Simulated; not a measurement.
BAs:
```
CELL_PARAMETERS angstrom
      6.53308     0.00000     0.00000
      0.00000     3.37897     0.00000
      0.00000     0.00000     5.62078
ATOMIC_POSITIONS crystal
  B  0.16022 0.25000 0.40080
  B  0.33978 0.75000 0.90080
  B  0.83978 0.75000 0.59920
  B  0.66022 0.25000 0.09920
  As 0.83644 0.25000 0.39130
  As 0.66356 0.75000 0.89130
  As 0.16356 0.75000 0.60870
  As 0.33644 0.25000 0.10870
```

This is the LDA-relaxed structure. x, y and z are the axes in which the lattice vectors are written.

### Question
All from LDA (plane waves, PAW), unless another level is named. Predict the static dielectric constant ε0 (ions relaxed, cell fixed).

### Answer
9.42 (xx), 9.36 (yy), 8.44 (zz).

### Question
Next, the Born charges (a third of the trace)?

### Answer
B -0.31, As +0.31 e.

### Question
What about the electronic dielectric constant ε∞ (DFPT)?

### Answer
9.25 (xx), 9.30 (yy), 8.33 (zz).

Space group Pnma. The start of the workflow was typed in or built on a structure type; neither database checked (COD, Materials Project) lists it. It is not the phase usual at ambient conditions (space group No. 216). The LDA relaxation kept the symmetry of its start; of distortions, only those at the zone centre were tested. The volume moved by 23 % from the start of the relaxation. Its formation energy is positive at this level, so the cell may be metastable or incomplete. The relaxed cell is a three-dimensional network of four-coordinated B and As. Scalar-relativistic: spin–orbit coupling is off unless named, which matters more the heavier the elements.

Potentials: the earlier of the program's two PAW sets. The files were generated under PBE; for other functionals the program regenerates the frozen cores, and for LDA and PBEsol the local potential too.
